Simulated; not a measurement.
# SnO under strain: Quadrupolar parameters

The cell is a diffraction structure from the COD, relaxed with PBE at fixed cell and then changed (z stretched by 3 %, ions relaxed).

```
Sn O
1.0
     3.79860    0.00000    0.00000
     0.00000    3.79860    0.00000
     0.00000    0.00000    4.98602
Sn O
2 2
Direct
  0.50000 0.00000 0.23621
  0.00000 0.50000 0.76379
  0.00000 0.00000 0.00000
  0.50000 0.50000 0.00000
```

Sites (sets of like atoms) are named by element and the number of their first atom in this list.

Level of theory: DFT, PBE, plane waves and PAW, scalar-relativistic, 420 eV cutoff, Γ-centred 12×12×10 k-points, Fermi–Dirac smearing 0.05 eV.

C_Q = eQV_zz/h, which is 24.18 MHz for Q = 1 b and V_zz = 10²¹ V/m²; η = (V_xx − V_yy)/V_zz.

17O: I = 5/2, Q = -25.58 mb. Nuclear quadrupole moments: year-2017 set (Pyykkö).

(1) Give the quadrupolar parameters of the distinct sites.

Results:

(1) 

| site | atoms (order as listed) | first shell | V_zz (10²¹ V/m²) | η | C_Q (MHz) |
| --- | --- | --- | --- | --- | --- |
| Sn | 1, 2 | 4 O at 2.23 Å | -18.05 | 0.00 | – |
| O | 3, 4 | 4 Sn at 2.23 Å | 0.80 | 0.00 | -0.493 |

An axis of threefold or higher order runs through Sn and O, so V_zz lies along it and η is zero.

Sn has no stable isotope with a ground-state quadrupole moment in the table, so no C_Q is given.

With no gap above 0.1 eV, as in a metal, the gradients can converge slowly in k. Without spin–orbit coupling (the program notes it for Sn) the gradients can shift by some per cent, and by up to a factor of two, as the program warns. Semilocal functionals make gaps too small and can close them, so the real compound need not be a metal.

The relaxation (4 steps) took 26 s of wall time (26 s of CPU time) and 0.62 GiB at its peak, on 1 thread of Intel Xeon 6975P-C (Granite Rapids) (x86_64; 16 cores open to the job, memory cap 3.0 GiB, no GPU), a shared host with a load of 0.6 a core.
